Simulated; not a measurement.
TiS$_{2}$ (CdI2 type)

```yaml
crystal:
  lattice:
    - [3.40998, 0.00000, 0.00000]
    - [-1.70499, 2.95313, 0.00000]
    - [0.00000, 0.00000, 5.74081]
  atoms:
    - { symbol: Ti, position: [0.00000, 0.00000, 0.00000] }
    - { symbol: S, position: [0.33333, 0.66667, 0.24491] }
    - { symbol: S, position: [0.66667, 0.33333, 0.75509] }
```

E(V) scan at fixed shape, V₀ the volume above. The atoms relax within the cell's symmetry.

Method: r2SCAN+rVV10 (plane waves to 500 eV, PAW, scalar-relativistic). k mesh 16×16×8 (Γ-centred), Fermi-Dirac smearing 0.05 eV. E stands for the smeared free energy. Stress and pressure are positive under compression. With the shape held, the modulus is that of even scaling; a crystal free to change shape is softer. The relaxation of TiS2 began in P3m1 and ended in this group. TiS2 is run without spin polarisation. TiS2 was relaxed with its symmetry unable to fall. The zero of ΔE is the relaxed starting cell. The last digit holds for this mesh only.

| V (Å³/atom) | ΔE (meV/atom) |
|---|---|
| 18.114 | 12.1 |
| 18.307 | 8.2 |
| 18.499 | 5.2 |
| 18.692 | 2.9 |
| 18.885 | 1.3 |
| 19.077 | 0.3 |
| 19.270 | 0.0 |
| 19.463 | 0.3 |
| 19.656 | 1.2 |
| 19.848 | 2.6 |
| 20.041 | 4.6 |
| 20.234 | withheld |
| 20.426 | 9.9 |

### Question
Fit a third-order Birch-Murnaghan form (E₀, V₀, B₀, B₀′ free) to the given rows and predict ΔE at V = 20.234.

### Answer
Least squares on the 12 given rows: ΔE = E₀ + (9V₀B₀/16)·y²·[2 + (B₀′ − 4)y], y = (V₀/V)^(2/3) − 1, with V₀ = 19.269 Å³/atom, B₀ = 50.35 GPa (160.2 GPa = 1 eV/Å³; the term in eV is multiplied by 1000), B₀′ = 4.00, E₀ = 0.02 meV/atom; root-mean-square residual 0.02 meV/atom. At 20.234 the fit gives 7.0 meV/atom; the calculation gives 7.0 meV/atom, the same to the digits shown. For the pressure the fit gives -2.2 GPa against the computed -2.2 GPa.

(A scan under strain: stresses follow from slopes of the energy per volume, elastic moduli from its curvatures.)
